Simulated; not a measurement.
PbSe:
```yaml
crystal:
  lattice:
    - [2.16846, -6.21270, 0.00000]
    - [2.16846, 6.21270, 0.00000]
    - [0.00000, 0.00000, 4.48347]
  atoms:
    - { symbol: Pb, position: [0.63445, 0.36555, 0.75000] }
    - { symbol: Pb, position: [0.36555, 0.63445, 0.25000] }
    - { symbol: Se, position: [0.86329, 0.13671, 0.75000] }
    - { symbol: Se, position: [0.13671, 0.86329, 0.25000] }
```

Relaxed with PBE. Special points in fractions of this cell's reciprocal vectors: Γ (0.000, 0.000, 0.000); Y (-0.500, 0.500, 0.000); C0 (-0.280, 0.720, 0.000); Σ0 (0.280, 0.280, 0.000); Z (0.000, 0.000, 0.500); A0 (0.280, 0.280, 0.500); E0 (-0.280, 0.720, 0.500); T (-0.500, 0.500, 0.500); S (0.000, 0.500, 0.000); R (0.000, 0.500, 0.500).

**Question.** List the band energies nearest the valence-band maximum at these points for plane-wave PAW PBE.

**Answer.** In eV from the valence-band maximum; about four levels below and three above (degenerate sets whole), none deeper than 8.9 eV; points with the same levels are listed once.

```json
[
 {"k": "Γ", "below": "-2.18 -1.60 -1.38 -0.51", "above": "4.28 4.40 4.59"},
 {"k": "Y", "below": "-1.87 -1.80 -1.18 -0.77", "above": "1.16 4.24 4.25"},
 {"k": "C0", "below": "-1.19 -1.16 -0.56 -0.40", "above": "1.20 1.29 1.68"},
 {"k": "Z", "below": "-0.95 -0.95 -0.12 -0.12", "above": "1.43 1.43 2.27 2.27"},
 {"k": "A0", "below": "-2.74 -2.74 -1.40 -1.40", "above": "3.00 3.00 5.40 5.40"},
 {"k": "T", "below": "-1.07 -1.07 -0.42 -0.42", "above": "1.13 1.13 2.68 2.68"},
 {"k": "S", "below": "-1.26 -0.98 -0.55 -0.32", "above": "1.35 1.53 1.80"},
 {"k": "R", "below": "-3.05 -3.05 -1.36 -1.36", "above": "3.06 3.06 5.33 5.33"}
]
```

Space group Cmcm. The workflow started from a Materials Project entry (that database holds measured and hypothetical structures alike); the Crystallography Open Database copy checked does not list it. It is not the phase usual at ambient conditions (space group No. 225). The cell was relaxed with PBE under the symmetry of its start; its stability against distortions is not shown here. A crystal of weakly bound layers computed without a dispersion correction: the cell and the soft elastic constants depend strongly on that. Spin–orbit coupling is left out wherever it is not named.

Potentials: the later of the program's two PAW sets.
